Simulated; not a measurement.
With PBE (plane waves, PAW), YAl2Si2 in the trigonal phase (P-3m1; Si on 2d, Al on 2d, Y on 1a) relaxes to a = 4.211 Å, c = 6.561 Å. Against the elements it lies at -0.39 eV/atom, with no fitted shifts.

Electronic character: metallic (no gap).

An equation-of-state fit gives a bulk modulus of 78.4 GPa.

The workflow started from an entry of the Crystallography Open Database (COD). Whether it is the stable phase at ambient conditions was not checked. Symmetry was held in the PBE relaxation; whether a distortion lowers the energy is not shown. The run is not spin-polarised. The references are the lowest solids computed at this level, not always the standard phases. Scalar-relativistic: spin–orbit coupling is off unless named, which matters more the heavier the elements.

Potentials: the later of the program's two PAW sets.
